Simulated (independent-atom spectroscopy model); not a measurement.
## X-ray reflectivity of La₂O₃ / Ru / In₂O₃ / TiO₂ / SrTiO₃

Model calculation of the specular X-ray reflectivity by Parratt recursion with Névot-Croce roughness and Henke factors; no beam divergence or background; θ is the grazing angle of incidence, not 2θ. Photon energy 6930.3 eV; layers from the top.

```csv
layer,density (g/cm³),thickness (nm),roughness of its top (nm)
La₂O₃,6.3,47,0.88
Ru,10.57,3.41,0.81
In₂O₃,6.25,17.9,0.73
TiO₂,3.76,46.7,0.75
SrTiO₃,5.12,substrate,0.57
```

(θ (°), log₁₀ R): (0.060, -0.03), (0.070, -0.03), (0.080, -0.04), (0.090, -0.04), (0.100, -0.05), (0.110, -0.05), (0.120, -0.06), (0.130, -0.06), (0.140, -0.07), (0.150, -0.07), (0.160, -0.08), (0.170, -0.08), (0.180, -0.09), (0.190, -0.10), (0.200, -0.10), (0.210, -0.11), (0.220, -0.12), (0.230, -0.13), (0.240, -0.14), (0.250, -0.15), (0.260, -0.16), (0.270, -0.17), (0.280, -0.18), (0.290, -0.19), (0.300, -0.21), (0.310, -0.23), (0.320, -0.25), (0.330, -0.28), (0.340, -0.31), (0.350, -0.35), (0.360, -0.40), (0.370, -0.46), (0.380, -0.53), (0.390, -0.61), (0.400, -0.70), (0.410, -0.80), (0.420, -0.89), (0.430, -0.96), (0.440, -1.01), (0.450, -1.08), (0.460, -1.18), (0.470, -1.30), (0.480, -1.39), (0.490, -1.41), (0.500, -1.36), (0.510, -1.35), (0.520, -1.43), (0.530, -1.60), (0.540, -1.82), (0.550, -1.93)

The reflectivity stays below one half from 0.34° on. Away from its ends the grid shows 1 minimum deeper than 0.02 in log₁₀ R, and log₁₀ R is -1.9 at 0.55°.
